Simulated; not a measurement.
LiIn in space group Fd-3m (No. 227; Li on 8a, In on 8b) at seven volumes, DFT-PBE with PAW potentials, scaled uniformly. One row is withheld.

| V (Å³/atom) | P (GPa) |
|---|---|
| 18.705 | 3.86 |
| 19.322 | 2.34 |
| 19.939 | 1.07 |
| 20.555 | 0.00 |
| 21.172 | -0.92 |
| 21.789 | -1.69 |
| 22.405 | ? |

### Question
Fit the shown pressures and predict the withheld one.

### Answer
P = (3/2)B₀(x^(7/2) − x^(5/2))[1 + (3/4)(B′ − 4)(x − 1)] with x = (V₀/V)^(2/3). Least squares on the six rows gives V₀ = 20.551 Å³/atom, B₀ = 33.0 GPa, B′ = 4.58. At V = 22.405, x = 0.9440 and P = -2.34 GPa. The run itself gave -2.33 GPa.

The workflow started from a Materials Project entry (that database holds measured and hypothetical structures alike); the Crystallography Open Database files this formula in space group No. 227, but the cells were not matched. Its standing as an ambient phase is unchecked. The cell was relaxed with PBE under the symmetry of its start; of distortions, only those at the zone centre were tested.

Potentials: the later of the program's two PAW sets.
